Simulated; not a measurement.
# Is this BaBr stable against decomposition?

The calculation used DFT PBE, scalar-relativistic, plane waves, PAW. Settings: cutoff 420 eV, Γ-centred meshes spaced at most about 0.3 Å⁻¹, and about 0.25 Å⁻¹ or finer for metals (2π included), Gaussian smearing. No spin polarisation.

Energies over the elements count from the elements' standard structures at the same level, with no fitted energy shifts. The references include crystalline Br.

All energies are static (0 K, no zero-point motion). In BaBr Pm-3m an odd number of electrons in the primitive cell allows no gap without spin; a larger cell or a magnetic state could open one. A magnetic state wasn't ruled out in cells without spin, among them BaBr Pm-3m. The reference form of Br is held partly by dispersion forces, which this level lacks.

The competitors are the elements and 2 reference phases of this chemical system (from databases or known types: BaBr2, BaBr3), relaxed at the same level; other known phases may be missing.

The candidate was reached from: GdIn type (Pm-3m).

```
CELL_PARAMETERS angstrom
4.05568 0.00000 0.00000
0.00000 4.05568 0.00000
0.00000 0.00000 4.05568
ATOMIC_POSITIONS crystal
Ba 0.00000 0.00000 0.00000
Br 0.50000 0.50000 0.50000
```

Question: Where does it stand against these competitors?

Answer: Not stable. Its formation energy is -1.404 eV/atom. The lowest competing mixture at this composition is this:

```
phase    space group   source  share of atoms  ΔE_f (eV/atom)
   Ba              -  element          0.2500         -0.0014
BaBr2  Pnma (No. 62)      COD          0.7500          -2.246
```

The lowest database cell of Ba (-0.0014) lies slightly below the reference, hence the non-zero entry.

The mixture lies at -1.685 eV/atom, and the candidate lies 0.28 eV/atom above it. The candidate matches no cell in the subsets of the Crystallography Open Database and the Materials Project at hand. A phase this far over the hull is unlikely to be made. It has the caesium chloride type.
